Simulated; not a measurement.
Input:

TaS2 (CdI2 type)

```
TaS2
1.0
    3.36644     0.00000     0.00000
   -1.68322     2.91543     0.00000
    0.00000     0.00000     5.95434
Ta S
1 2
Direct
  0.00000   0.00000   0.00000
  0.33333   0.66667   0.25511
  0.66667   0.33333   0.74489
```

In each cell atom 3 (S, nearest neighbour Ta at 2.467 Å; its periodic images, 3.4 Å or more away, move with it) moves by s·(0.000, 0.000, 1.000) (along Cartesian z), the rest being held.

The numbers are results of r2SCAN+rVV10 (plane waves to 500 eV, PAW, scalar-relativistic), not measurements. k mesh 13×13×7 (Γ-centred), Fermi-Dirac smearing 0.05 eV. E stands for the smeared free energy. With partly filled bands, energies and forces of such displacements shift with the k mesh and the smearing. Spin-orbit coupling is left out, though Ta is heavy. TaS2 is run without spin polarisation. TaS2 was relaxed with its symmetry unable to fall. The zero of ΔE is the undisplaced structure.

The scan covers s from -0.490 to 0.490 Å in 11 points.

**Question.** Is this a single well or a double well?

**Answer.** A single well with its minimum at or next to zero displacement.

**Question.** Is the energy the same for displacements of ±0.490 Å, and if not, which side lies higher?

**Answer.** Not even: the positive side lies higher at ±0.490 Å. With its periodic images moving along, the atom's site symmetry in this cell is 3m..

**Question.** What force acts on the atom along the line at s = -0.490 Å?

**Answer.** 4.50 eV/Å.

**Question.** What is the force constant k = d²E/ds² of this move at s = 0?

**Answer.** 14.5 eV/Å².

(For displaced atoms, the force is minus the slope of the energy, and its curvature is a force constant, which sets phonon frequencies.)
